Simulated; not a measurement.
SiNi3:
```yaml
crystal:
  lattice:
    - [3.46066, 0.00000, 0.00000]
    - [0.00000, 3.46066, 0.00000]
    - [0.00000, 0.00000, 3.46066]
  atoms:
    - { symbol: Si, position: [0.00000, 0.00000, 0.00000] }
    - { symbol: Ni, position: [0.00000, 0.50000, 0.50000] }
    - { symbol: Ni, position: [0.50000, 0.00000, 0.50000] }
    - { symbol: Ni, position: [0.50000, 0.50000, 0.00000] }
```

Relaxed with HSE06. Special points in fractions of this cell's reciprocal vectors: Γ (0.000, 0.000, 0.000); X (0.000, 0.500, 0.000); M (0.500, 0.500, 0.000); R (0.500, 0.500, 0.500).

Q: List the band energies nearest the Fermi level at these points for HSE06 (plane waves, PAW).

A: In eV from the Fermi level; about four levels below and three above (degenerate sets whole), none deeper than 8.9 eV; … stands for higher levels left out; points with the same levels are listed once.

| k | below | above |
|---|---|---|
| Γ | -0.80 -0.66 -0.66 -0.66 | 0.10 0.10 0.10 |
| X | -1.83 -1.81 -1.81 -1.31 | 0.01 4.70 4.70 |
| M | -1.95 -1.69 -1.36 -1.31 | 1.04 1.04 7.00 |
| R | -0.30 -0.30 -0.30 -0.11 | 1.96 … |

Space group Pm-3m (Cu3Au type). Symmetry was held in the HSE06 relaxation. The workflow began spin-polarised and lost its moments, so these levels are those of a non-magnetic state. Hybrids tend to favour magnetism in nickel-rich metals, and a lower magnetic state under HSE06 is not ruled out. The hybrid run found no gap, on a coarse k-mesh.

Potentials: the later of the program's two PAW sets.
